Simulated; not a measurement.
## Data sheet: Ti5Si (DFT)

Ti₅Si:
Space group R32, hexagonal axes (No. 155); a = b = 5.048 Å, c = 13.315 Å, α = β = 90.00°, γ = 120.00°

| atom | site | symmetry | x | y | z |
|---|---|---|---|---|---|
| Ti | 6c | 3. | 0.0000 | 0.0000 | 0.1514 |
| Ti | 9d | .2 | 0.0000 | 0.6046 | 0.0000 |
| Si | 3b | 32 | 0.0000 | 0.0000 | 0.5000 |
(The calculation used a cell of 6 atoms; values per cell refer to that cell.)

Space group R32 (No. 155); conventional cell a = b = 5.048 Å, c = 13.315 Å, α = β = 90.00°, γ = 120.00°.

Method: DFT-PBE with PAW potentials. Geometry: relaxed at this level of theory. Other levels are named where they apply.

**Cell and energy**

| Property | Value |
|---|---|
| Volume per atom | 16.32 Å³ |
| Density | 4.53 g/cm³ |
| Formation energy from the elements (no fitted shifts) | -28 kJ/mol of atoms |

**Electronic structure**

| Item | Value |
|---|---|
| Electronic character | metallic (no gap) |
| Density of states at the Fermi level | 0.82 states/eV per atom (mean over ±0.08 eV) |

**Mechanics**

| Property | Value |
|---|---|
| Bulk modulus (Birch–Murnaghan fit) | 121 GPa |
| Pressure derivative B′ | 3.8 |

**Phonons**

| Property | Value |
|---|---|
| Highest zone-centre frequency | 376 cm⁻¹ |
| Zone-centre stability | no imaginary mode at Γ |

**Charges**

| Property | Value |
|---|---|
| Bader charges | Ti +0.24 to +0.53, Si -1.77 e |

The workflow started from a Materials Project entry (that database holds measured and hypothetical structures alike); the Crystallography Open Database copy checked does not list it. Whether it is the stable phase at ambient conditions was not checked. The cell was relaxed with PBE under the symmetry of its start. No spin polarisation was allowed. As this level gives no gap, phonon frequencies hold no LO–TO term and depend on the k-mesh and smearing (Fermi–Dirac, 0.1 eV here). The references are the lowest solids computed at this level, not always the standard phases.

Potentials: the later of the program's two PAW sets.
